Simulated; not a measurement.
A distorted cell of ZnGeP2 (chalcopyrite):

```
CELL_PARAMETERS angstrom
     -2.72687     2.72687     5.37700
      2.72687    -2.72687     5.37700
      2.72687     2.72687    -5.37700
ATOMIC_POSITIONS crystal
  Zn 0.75000 0.25000 0.50000
  Zn 0.00000 0.00000 0.00000
  Ge 0.25000 0.75000 0.50000
  Ge 0.50000 0.50000 0.00000
  P  0.12768 0.12500 0.50268
  P  0.62232 0.62500 0.49732
  P  0.37500 0.87232 0.99732
  P  0.87500 0.37768 0.00268
```

All values below come from PBE (plane waves to 420 eV, PAW, scalar-relativistic). k mesh 9×9×9 (Γ-centred), Fermi-Dirac smearing 0.05 eV. The energy includes the smearing's −TS. Stress and pressure are positive under compression. Relaxed ZnGeP2 has the space group of a phase filed in the COD or a table of measured cells, and wasn't matched to it further. The PAW data are the program's earlier set. ZnGeP2 was relaxed with its symmetry unable to fall.

**Question.** What is the stress tensor (GPa)?

**Answer.** 
```
   1.99     0.00     0.00
   0.00     1.99     0.00
   0.00     0.00     2.00
```
The pressure, a third of the trace, is 2.00 GPa.

**Question.** It is the relaxed cell scaled evenly to V/V₀ = 0.975, atoms relaxed where free. What is its energy relative to the relaxed cell?

**Answer.** 3.1 meV/atom.

(Under strain, the slope of the energy per volume gives the stress and its curvature an elastic modulus.)
